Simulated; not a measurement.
Crystals of one structure type (rock salt), relaxed and computed with an electronic-structure code at the r²SCAN level (PAW).

```tsv
crystal	a (Å)	ΔH_f (eV/atom)	B₀ by P(V) fit (GPa)
AlRu	4.938	0.16	155
TaN	4.396	-0.95	351
TaSi	5.128	-0.05	170
TaRu	5.169	0.33	214
```

Constructed cells (a structure type filled with these elements, in neither database checked): TaSi, rock salt. Typed or built starts, not in the databases checked: AlRu, rock salt; TaRu, rock salt. Unstable at this level: AlRu, rock salt; TaRu, rock salt. All cells were relaxed under the symmetry of their starts (and spin orders); stability against distortions was not tested throughout. Rows with no word on spin ran without spin polarisation. Scalar-relativistic: spin–orbit coupling is off unless named, which matters more the heavier the elements.

Potentials: the later of the program's two PAW sets.

Formation energies count from the lowest solids of the elements computed at the same level, not from gases.
